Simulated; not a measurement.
CsCl (rock salt, space group No. 225) under volume change, the unnamed program at the HSE06 level (PAW), scaled uniformly.

```
V (Å³/atom)  E − E(relaxed) (meV/atom)     P (GPa)  gap on the k-mesh (eV)
-----------  -------------------------  ----------  ----------------------
39.691                      (withheld)  (withheld)              (withheld)
40.999                      (withheld)  (withheld)              (withheld)
42.308                             1.7        0.43                    6.22
43.616                             0.0        0.00                    6.13
44.925                             1.5       -0.35                    6.05
46.233                             5.6       -0.64                    5.96
47.542                            11.9       -0.89                    5.87
```

Q: Complete the blanks.

A: 
- 40.999, E − E(relaxed) (meV/atom): 7.2
- 40.999, P (GPa): 0.94
- 40.999, gap on the k-mesh (eV): 6.30
- 39.691, E − E(relaxed) (meV/atom): 17.4
- 39.691, P (GPa): 1.56
- 39.691, gap on the k-mesh (eV): 6.38

Q: What does a third-order Birch–Murnaghan fit give for V₀, B₀ and B′?

A: V₀ = 43.63 Å³/atom, B₀ = 12.9 GPa, B′ = 5.2.

Q: How does the gap respond to pressure near equilibrium?

A: dE_g/d ln V ≈ -2.8 eV, so dE_g/dP = −(dE_g/d ln V)/B₀ ≈ 220 meV/GPa (for the gap sampled on this mesh).

Space group Fm-3m (rock salt). The first step of the workflow began from a Materials Project structure, measured or hypothetical; the Crystallography Open Database files this formula in space group No. 225, but the cells were not matched. It is not the phase usual at ambient conditions (space group No. 221). The HSE06 relaxation kept the symmetry of its start; its stability against distortions is not shown here. Spin–orbit coupling is left out wherever it is not named.

Potentials: the earlier of the program's two PAW sets. The files were generated under PBE; for other functionals the program regenerates the frozen cores, and for LDA and PBEsol the local potential too.
